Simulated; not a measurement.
A scan (energy against volume; even scaling of the relaxed cell, symmetry kept) gave these values. Level of theory: PBE (plane waves to 420 eV, PAW, scalar-relativistic).

- Bulk modulus at fixed cell shape B₀ (third-order Birch-Murnaghan fit): 211 GPa
- Pressure derivative B₀′ (fit): 5.0
- Equilibrium volume of the fit: 9.75 Å³/atom

Task: Of these crystals, all scanned alike, which one is it?
(A) GeO₂ (rutile)
(B) La₂O₃ (A-La2O3 type, space group P-3m1)
(C) BN (wurtzite)
(D) CdSiP₂ (chalcopyrite)

Result: A, GeO₂ (rutile). The others have, for the bulk modulus at fixed cell shape: CdSiP2 74.6 GPa, BN 371 GPa, La2O3 118 GPa

All were relaxed with their symmetry unable to fall. La2O3 is run without spin polarisation. Relaxed CdSiP2 has the space group of a phase filed in the COD or a table of measured cells, and wasn't matched to it further. With the shape held, the modulus is that of even scaling; a crystal free to change shape is softer.

(Under strain, the slope of the energy per volume gives the stress and its curvature an elastic modulus.)
